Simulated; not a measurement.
Problem. Each is relaxed and computed with PBE (plane waves, PAW). Which is the only one with a gap?
(A) SnMo2C, P6_3/mmc (Sn on 2d, Mo on 4f, C on 2a)
(B) RuC, CsCl type
(C) SnC, wurtzite
(D) SnC8, Amm2 (relaxed cell; flat graphene-like carbon layers with Sn between them)

Solution. C, SnC, wurtzite. SnC: gap 0.80 eV (direct); SnMo2C: metal; SnC8: metal; RuC: metal. Constructed cells (a structure type filled with these elements, in neither database checked): RuC, CsCl type. Typed or built starts, not in the databases checked: SnC, wurtzite; SnMo2C, P6_3/mmc (Sn on 2d, Mo on 4f, C on 2a); SnC8, Amm2 (relaxed cell). All cells were relaxed under the symmetry of their starts (and spin orders); stability against distortions was not tested throughout. Rows with no word on spin ran without spin polarisation. Spin–orbit coupling is left out wherever it is not named.

Potentials: the earlier of the program's two PAW sets.
